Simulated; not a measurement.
Phonons of a relaxed structure of Hf by density-functional perturbation theory (low response-accuracy setting, no LO–TO term) at Γ and zone-boundary points with q components 0 or ½ of the primitive reciprocal vectors. These are PBEsol (plane waves to 420 eV, PAW, scalar-relativistic) values and carry that method's errors. Γ-centred k-mesh 18×18×10, Fermi–Dirac smearing 0.05 eV. The values are rounded to 5 cm⁻¹; in metals and narrow-gap cells they move by 10 % and more with mesh and smearing.

```
Hf
1.0
    3.15907     0.00000     0.00000
   -1.57954     2.73584     0.00000
    0.00000     0.00000     4.99993
Hf
2
Direct
  0.66667   0.33333   0.75000
  0.33333   0.66667   0.25000
```

Space group P6₃/mmc (No. 194), hcp (Mg type).

Problem. Are there soft modes? Where, and how strong?

Solution. No instability shows at these points (nothing beyond 15i cm⁻¹, the threshold used here). Other wavevectors were not sampled, so this does not prove stability.

Problem. Give the phonon wavenumbers.

Solution. 
| q | wavenumbers (cm⁻¹; i marks imaginary) |
|---|---|
| Γ | 0 (×3), 80 (×2), 105 |
| M (½, 0, 0) | 65, 70, 120, 125, 135, 140 |
| A (0, 0, ½) | 55 (×4), 110 (×2) |
| L (½, 0, ½) | 100 (×4), 155 (×2) |

No spin polarisation in the result.
